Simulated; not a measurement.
Input:

Relaxed OsSi (space group P2_13):

```yaml
crystal:
  lattice:
    - [9.44122, 0.00000, 0.00000]
    - [4.72061, 4.72061, 0.00000]
    - [0.00000, 0.00000, 4.72061]
  atoms:
    - { symbol: Si, position: [0.91369, 0.33631, 0.66369] }
    - { symbol: Si, position: [0.41369, 0.33631, 0.66369] }
    - { symbol: Si, position: [0.83631, 0.66369, 0.16369] }
    - { symbol: Si, position: [0.33631, 0.66369, 0.16369] }
    - { symbol: Si, position: [0.25000, 0.16369, 0.33631] }
    - { symbol: Si, position: [0.75000, 0.16369, 0.33631] }
    - { symbol: Si, position: [0.00000, 0.83631, 0.83631] }
    - { symbol: Si, position: [0.50000, 0.83631, 0.83631] }
    - { symbol: Os, position: [0.12474, 0.62526, 0.37474] }
    - { symbol: Os, position: [0.62474, 0.62526, 0.37474] }
    - { symbol: Os, position: [0.12526, 0.37474, 0.87474] }
    - { symbol: Os, position: [0.62526, 0.37474, 0.87474] }
    - { symbol: Os, position: [0.75000, 0.87474, 0.62526] }
    - { symbol: Os, position: [0.25000, 0.87474, 0.62526] }
    - { symbol: Os, position: [0.00000, 0.12526, 0.12526] }
    - { symbol: Os, position: [0.50000, 0.12526, 0.12526] }
```

The atoms are displaced by Q × the pattern below (from a DFPT mode at M = (0.5, 0.5, 0.0), largest move 1; Q in Å), at fixed cell. It is one choice among 2 degenerate patterns. (q is in reciprocal vectors of the primitive cell; the cell shown is doubled to hold the pattern.)

| atom | x | y | z |
|---|---|---|---|
| Si1 | 0.388 | 0.704 | 0.245 |
| Si2 | -0.388 | -0.704 | -0.245 |
| Si3 | 0.388 | 0.704 | -0.245 |
| Si4 | -0.388 | -0.704 | 0.245 |
| Si5 | 0.369 | 0.014 | 0.929 |
| Si6 | -0.369 | -0.014 | -0.929 |
| Si7 | -0.369 | -0.014 | 0.929 |
| Si8 | 0.369 | 0.014 | -0.929 |
| Os9 | 0.060 | -0.048 | -0.089 |
| Os10 | -0.060 | 0.048 | 0.089 |
| Os11 | -0.060 | 0.048 | -0.089 |
| Os12 | 0.060 | -0.048 | 0.089 |
| Os13 | -0.042 | 0.016 | 0.021 |
| Os14 | 0.042 | -0.016 | -0.021 |
| Os15 | -0.042 | 0.016 | -0.021 |
| Os16 | 0.042 | -0.016 | 0.021 |

Level of theory: LDA (plane waves to 420 eV, PAW, scalar-relativistic). k mesh 7×7×7 (Γ-centred), Fermi-Dirac smearing 0.05 eV. Energies are smeared free energies. OsSi is run without spin polarisation. OsSi was relaxed with its symmetry unable to fall. Spin-orbit coupling is left out, though Os is heavy. The zero of ΔE is the undisplaced structure.

The scan covers Q from -0.100 to 0.100 Å in 13 points.

Question: Which space group does the distorted structure have?

Answer: P2_1 (No. 4), lowered from P2_13.

Question: Is this a single well or a double well?

Answer: A single well with its minimum at or next to zero displacement.

Question: What is the energy change at Q = 0.100 Å?

Answer: 516 meV/cell.

Question: What harmonic wavenumber does the curvature at Q = 0 give?

Answer: 371 cm⁻¹.

(For displaced atoms, the force is minus the slope of the energy, and its curvature is a force constant, which sets phonon frequencies.)
